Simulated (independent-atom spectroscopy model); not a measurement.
**Ion backscattering of Cd₃In₂Se₆**

Material: Cd₃In₂Se₆, density 5.122 g/cm³ (from a DFT-relaxed cell). Simulated ion backscattering from a thin film (Rutherford cross sections with L'Ecuyer screening, mean atomic weights, no energy loss or resonances); ideal resolution, and atoms about as light as the ion give no peak.

Conditions: 2 MeV ⁴He ions, scattering angle 150°.

```
energy (keV)  assignment  relative intensity  kinematic factor  cross section (b/sr)
        1655          Se               100.0            0.8275                  1.70
        1751          Cd                99.6            0.8755                  3.39
        1756          In                69.2            0.8780                  3.53
```
